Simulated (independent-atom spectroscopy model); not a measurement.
# X-ray reflectivity of Ti / Si

Simulated: specular X-ray reflectivity by Parratt recursion with Névot-Croce roughness and Henke factors; no beam divergence or background; θ is the grazing angle of incidence, not 2θ. Photon energy 8047.8 eV; layers from the top.

```
layer  density (g/cm³)  thickness (nm)  roughness of its top (nm)
   Ti             4.17            6.99                        0.3
   Si             2.33       substrate                       0.23
```

(θ (°), log₁₀ R): (0.100, -0.03), (0.150, -0.05), (0.200, -0.08), (0.250, -0.44), (0.300, -0.72), (0.350, -0.97), (0.400, -1.23), (0.450, -1.50), (0.500, -1.80), (0.550, -2.13), (0.600, -2.50), (0.650, -2.89), (0.700, -3.16), (0.750, -3.19), (0.800, -3.10), (0.850, -3.03), (0.900, -3.01), (0.950, -3.05), (1.000, -3.12), (1.050, -3.24), (1.100, -3.41), (1.150, -3.63), (1.200, -3.89), (1.250, -4.19), (1.300, -4.41), (1.350, -4.39), (1.400, -4.25), (1.450, -4.13), (1.500, -4.06), (1.550, -4.04), (1.600, -4.07), (1.650, -4.15), (1.700, -4.27), (1.750, -4.44), (1.800, -4.68), (1.850, -4.96), (1.900, -5.24), (1.950, -5.31), (2.000, -5.15), (2.050, -4.98), (2.100, -4.87), (2.150, -4.81), (2.200, -4.80), (2.250, -4.84), (2.300, -4.93), (2.350, -5.07), (2.400, -5.27), (2.450, -5.54), (2.500, -5.87), (2.550, -6.11)

The reflectivity stays below one half from 0.25° on. Away from its ends the grid shows 3 minima deeper than 0.02 in log₁₀ R, and log₁₀ R is -6.1 at 2.55°.
